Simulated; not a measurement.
V$_{2}$OS$_{2}$:
```
V2OS2
1.0
    3.86003     0.00000     0.00000
    0.00000     3.86003     0.00000
    0.00000     0.00000    33.00000
O V S
1 2 2
Cartesian
  0.00000   0.00000  16.50000
  0.00000   1.93001  16.50000
  1.93001   0.00000  16.50000
  1.93001   1.93001  18.06737
  1.93001   1.93001  14.93263
```
The run is spin-polarised; directions of the spins, atom by atom: 0 ↑ ↓ 0 0.
The layer is periodic in x and y and isolated along z.

In-plane strain on the PBE-relaxed layer, atoms relaxed; the unnamed program at the PBE level (PAW). Strained cells keep their symmetry and size, so buckling under compression is not allowed; words on stability below refer to the unstrained layer.

```
strain x / y (%)  ΔE (meV/atom)  tension xx (N/m)  tension yy (N/m)  thickness (Å)  work function (eV)
----------------  -------------  ----------------  ----------------  -------------  ------------------
-4 / -4                    61.1             -9.04             -9.04           3.24                5.59
-2 / -2                       ?                 ?                 ?              ?                   ?
-1 / 0                        ?                 ?                 ?              ?                   ?
0 / 0                       0.0              0.00              0.00           3.13                5.76
1 / 0                       1.3              1.39              0.35           3.12                5.78
2 / 2                      12.8              3.27              3.27           3.09                5.82
4 / 4                      48.1              5.84              5.84           3.04                5.85
```

Q: Fill in the missing entries.

A: 
- -1 / 0, ΔE (meV/atom): 1.4
- -1 / 0, tension xx (N/m): -1.57
- -1 / 0, tension yy (N/m): -0.34
- -1 / 0, thickness (Å): 3.15
- -1 / 0, work function (eV): 5.74
- -2 / -2, ΔE (meV/atom): 14.4
- -2 / -2, tension xx (N/m): -4.07
- -2 / -2, tension yy (N/m): -4.07
- -2 / -2, thickness (Å): 3.18
- -2 / -2, work function (eV): 5.68

Space group P4/mmm (V2Se2O-type). The layer was typed in or built on a layer type; whether it exists free-standing was not checked. The cell was relaxed with PBE under the symmetry of its start, as lowered by the spin order; whether a distortion lowers the energy is not shown. Magnetic state: antiferromagnetic, chosen from 5 collinear starts compared on coarse meshes (ties went to the first, and starts can fall back to one state), not a proven ground state. No Hubbard U is applied.

Potentials: the later of the program's two PAW sets.
